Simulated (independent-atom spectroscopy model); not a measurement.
Simulated for a thin foil from relativistic binary-encounter-Bethe cross sections with tabulated yields, Coster-Kronig feeding and branching; no absorption or detector response. Only a fixed set of main lines is modelled (Kα, Kβ; from Sc Lℓ, Lη, Lα, Lβ1-4,6,15, Lγ1-3; from Gd Mα and Mβ, which are rough), and Siegbahn partners within 80 eV are merged at their weighted mean. Lines under 0.5 % are left out. Conditions: 60 keV beam, spectrum up to 40 keV.

Q: Which composition gives this spectrum?

```tsv
energy (keV)	relative intensity
0.446	7.1
0.454	2.4
0.511	28.4
0.518	9.9
0.525	100.0
0.590	2.5
1.482	0.97
1.694	23.6
1.752	10.1
1.823	1.4
4.950	61.1
5.427	8.0
13.375	9.3
14.958	1.5
```

In this model the signal per atom, relative to the largest, is 0.861 for the peak at 4.950, 0.529 for the peak at 0.525, 1.00 for the peak at 1.694.

A. Rb₂V₃O₈
B. Rb₂V₄O₉
C. RbV₄O₁₀
D. RbV₃O₈

A: D. Assignments: 0.446 V Lℓ, 0.454 V Lη, 0.511 V Lα1,2, 0.518 V Lβ1, 0.525 O Kα1,2, 0.590 V Lβ3,4, 1.482 Rb Lℓ, 1.694 Rb Lα1,2, 1.752 Rb Lβ1, 1.823 Rb Lβ3,4, 4.950 V Kα1,2, 5.427 V Kβ1,3, 13.375 Rb Kα1,2, 14.958 Rb Kβ1,3. Intensity over signal per atom gives V 61.1/0.861 ≈ 71, O 100.0/0.529 ≈ 190, Rb 23.6/1.00 ≈ 24, in the ratio 3 : 8 : 1.
